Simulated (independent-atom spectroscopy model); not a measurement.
**X-ray fluorescence of LuAl₈Cu₄**

Material: LuAl₈Cu₄, density 5.593 g/cm³ (from a DFT-relaxed cell). Calculated with the Sherman equation for a thick sample under monochromatic light: primary fluorescence only, ideal detector. Only a fixed set of main lines is modelled (Kα, Kβ; from Sc Lℓ, Lη, Lα, Lβ1-4,6,15, Lγ1-3; from Gd Mα and Mβ, which are rough), and Siegbahn partners within 80 eV are merged at their weighted mean. Lines under 1 keV or 0.3 % are left out.

Conditions: 40 keV photons, incidence 60°, take-off 40° from the surface.

```
energy (keV)  assignment  relative intensity  depth (μm)
       6.753       Lu Lℓ                0.73         9.1
       7.650    Lu Lα1,2                22.5          12
       7.857       Lu Lη                0.43          13
       8.041    Cu Kα1,2               100.0          14
       8.607      Lu Lβ4                 6.3          17
       8.709      Lu Lβ1                20.9          17
       8.738      Lu Lβ6                0.34          18
       8.847      Lu Lβ3                 8.9          18
       8.905    Cu Kβ1,3                17.4          18
       9.048   Lu Lβ2,15                 2.3         7.5
      10.144      Lu Lγ1                 1.6         7.6
      10.490    Lu Lγ2,3                 1.6         7.2
```

The depth is the 1/e sampling depth of each line in this geometry.

No peak is listed for Al: its lines are not excited, lie outside the range or fall under the cut.
